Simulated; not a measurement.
Zr2F2N:
```
CELL_PARAMETERS angstrom
      3.29705     0.00000     0.00000
     -1.64853     2.85533     0.00000
      0.00000     0.00000    36.00000
ATOMIC_POSITIONS crystal
  F  0.33333 0.66667 0.43086
  Zr 0.66667 0.33333 0.46773
  N  0.00000 0.00000 0.50000
  Zr 0.33333 0.66667 0.53227
  F  0.66667 0.33333 0.56914
```
Free-standing layer in the xy plane with vacuum along z and no interaction between images.

Relaxed with PBE.

### Question
All from DFT-PBE with PAW potentials, unless another level is named. Give the electronic character.

### Answer
metallic.

### Question
Predict the work function.

### Answer
3.59 eV.

### Question
Give the gap with spin–orbit coupling.

### Answer
none.

Space group P-3m1 (M2XT2 MXene (fcc sites)-type). The layer was typed in or built on a layer type; whether it exists free-standing was not checked. Symmetry was held in the PBE relaxation; its stability against distortions is not shown here. The workflow began spin-polarised and lost its moments. Spin–orbit coupling is left out wherever it is not named.

Potentials: the later of the program's two PAW sets.
